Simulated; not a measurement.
Given:

TiC:
```
CELL_PARAMETERS angstrom
      0.00000     2.14643     2.14643
      2.14643     0.00000     2.14643
      2.14643     2.14643     0.00000
ATOMIC_POSITIONS crystal
  Ti 0.50000 0.50000 0.50000
  C  0.00000 0.00000 0.00000
```

This is the PBEsol-relaxed structure.

### Question
All from DFT-PBEsol with PAW potentials, unless another level is named. Predict the electronic character.

### Answer
metallic (no gap).

### Question
Next, the density of states at the Fermi level?

### Answer
0.13 states/eV per atom (mean over ±0.08 eV).

### Question
What about the formation energy from the elements (no fitted shifts)?

### Answer
-0.91 eV/atom.

Space group Fm-3m (rock salt). Symmetry was held in the PBEsol relaxation; of distortions, only those at the zone centre were tested. No spin polarisation was allowed. The references are the lowest solids computed at this level, not always the standard phases.

Potentials: the earlier of the program's two PAW sets. The files were generated under PBE; for other functionals the program regenerates the frozen cores, and for LDA and PBEsol the local potential too.
